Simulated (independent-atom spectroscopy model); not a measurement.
## Neutron scattering length density of Rb₂MgF₄

Material: Rb₂MgF₄, density 3.999 g/cm³ (from a DFT-relaxed cell). Computed from tabulated neutron scattering lengths and cross sections; absorption goes as the wavelength, and magnetic scattering is left out.

Wavelength 1.798 Å.

* Scattering length density: 3.74 × 10⁻⁶ Å⁻²
* Critical q: 0.0137 Å⁻¹
* Absorption coefficient: 0.00765 cm⁻¹
* Incoherent coefficient: 0.00962 cm⁻¹
* N × coherent cross section (no crystal structure): 0.287 cm⁻¹
* 1/e length, absorption and incoherent: 579 mm
* X-ray scattering length density at Cu Kα (rₑNΣf₁, Henke): 30.4 × 10⁻⁶ Å⁻²
